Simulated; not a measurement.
**Question.** Each is relaxed and computed with plane-wave PAW LDA. Which is the only one with a gap?
A) Si2W, Cmcm (Si on 4c, Si on 4c, W on 4c)
B) W2C, P-3m1 (C on 1a, W on 2d)
C) AlP, P6_3/mmc (Al on 2c, P on 2d)
D) WSe2, P6_3/mmc (W on 2c, Se on 4f)

**Answer.** D, WSe2, P6_3/mmc (W on 2c, Se on 4f). WSe2: gap 0.86 eV (indirect); W2C: metal; Si2W: metal; AlP: metal. Constructed cells (a structure type filled with these elements, in neither database checked): Si2W, Cmcm (Si on 4c, Si on 4c, W on 4c); AlP, P6_3/mmc (Al on 2c, P on 2d). Not the usual ambient phase: Si2W, Cmcm (Si on 4c, Si on 4c, W on 4c); AlP, P6_3/mmc (Al on 2c, P on 2d). Weakly bound layers, chains or molecules computed without a dispersion correction, so cells and soft constants are ill determined: WSe2, P6_3/mmc (W on 2c, Se on 4f). Unstable at this level: AlP, P6_3/mmc (Al on 2c, P on 2d). All cells were relaxed under the symmetry of their starts (and spin orders); stability against distortions was not tested throughout. Rows with no word on spin ran without spin polarisation. Scalar-relativistic: spin–orbit coupling is off unless named, which matters more the heavier the elements.

Potentials: the later of the program's two PAW sets.
